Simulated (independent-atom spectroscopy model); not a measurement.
# Ion backscattering of LaCeGe₄Pt₄

Material: LaCeGe₄Pt₄, density 11.539 g/cm³ (from a DFT-relaxed cell). Simulated ion backscattering from a thin film (Rutherford cross sections with L'Ecuyer screening, mean atomic weights, no energy loss or resonances); ideal resolution, and atoms about as light as the ion give no peak.

Conditions: 0.2 MeV ¹H ions, scattering angle 165°.

```tsv
energy (keV)	assignment	relative intensity	kinematic factor	cross section (b/sr)
189.4	Ge	17.9	0.9469	33.5
194.4	La	13.8	0.9719	103
194.4	Ce	14.2	0.9721	107
196.0	Pt	100.0	0.9799	187
```

Question: How do the shares of the listed intensity compare with the atomic fractions?

Answer: Pt: 68.6 % of the intensity, 40.0 % of the atoms; Ge: 12.3 % of the intensity, 40.0 % of the atoms; Ce: 9.8 % of the intensity, 10.0 % of the atoms; La: 9.4 % of the intensity, 10.0 % of the atoms. The Rutherford cross section grows roughly as Z².
